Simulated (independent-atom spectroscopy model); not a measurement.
## X-ray optical constants of NdGe₂Pd₂

Material: NdGe₂Pd₂, density 8.82 g/cm³ (from a DFT-relaxed cell). Computed refractive index n = 1 − δ + iβ (Henke tables, independent atoms, no near-edge structure). The attenuation length counts photoabsorption alone, and no critical angle is given where β exceeds 0.3 δ.

| hν (eV) | δ | β | attenuation length (μm) | critical angle (°) |
| --- | --- | --- | --- | --- |
| 61.8 | 6.571e-02 | 9.292e-02 | 0.0172 | – |
| 183.3 | 1.736e-02 | 1.039e-02 | 0.0518 | – |
| 213 | 1.308e-02 | 7.561e-03 | 0.0613 | – |
| 1486.7 | 5.728e-04 | 2.543e-04 | 0.261 | – |
| 2984.3 | 1.560e-04 | 2.345e-05 | 1.41 | 1.01 |
| 6403.8 | 3.625e-05 | 4.434e-06 | 3.47 | 0.488 |
| 7300 | 2.851e-05 | 3.379e-06 | 4.00 | 0.433 |
| 14400 | 7.537e-06 | 4.362e-07 | 15.7 | 0.222 |
| 17479.3 | 5.115e-06 | 2.118e-07 | 26.7 | 0.183 |

The total electron density is 2.28 per Å³.
